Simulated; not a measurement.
GePd:
```xyz
2
Lattice="3.1182 0.0000 0.0000 0.0000 3.1182 0.0000 0.0000 0.0000 3.1182" Properties=species:S:1:pos:R:3 pbc="T T T"
Pd     0.0000     0.0000     0.0000
Ge     1.5591     1.5591     1.5591
```

Relaxed with PBEsol. Special points in fractions of this cell's reciprocal vectors: Γ (0.000, 0.000, 0.000); X (0.000, 0.500, 0.000); M (0.500, 0.500, 0.000); R (0.500, 0.500, 0.500).

Q: List the band energies nearest the Fermi level at these points for PBEsol in a plane-wave PAW code.

A: In eV from the Fermi level; about four levels below and three above (degenerate sets whole), none deeper than 8.9 eV; … stands for higher levels left out; points with the same levels are listed once.

| k | below | above |
|---|---|---|
| Γ | -4.66 -4.66 -2.57 -2.57 -2.57 | 2.21 2.21 2.21 |
| X | -3.87 -3.87 -2.49 -1.25 | 6.60 6.60 7.93 |
| M | -3.26 -3.26 -1.74 -0.40 | 2.29 5.58 … |
| R | -6.16 -6.16 -6.16 -5.08 -1.69 -1.69 | 2.90 2.90 2.90 |

Space group Pm-3m (CsCl type). The cell is a constructed one: a structure type filled with these elements; neither database checked (COD, Materials Project) lists it. COD files the formula under space group No. 62. Whether it is the stable phase at ambient conditions was not checked. Symmetry was held in the PBEsol relaxation; its stability against distortions is not shown here. No spin polarisation was allowed. Scalar-relativistic: spin–orbit coupling is off unless named, which matters more the heavier the elements.

Potentials: the earlier of the program's two PAW sets. The files were generated under PBE; for other functionals the program regenerates the frozen cores, and for LDA and PBEsol the local potential too.
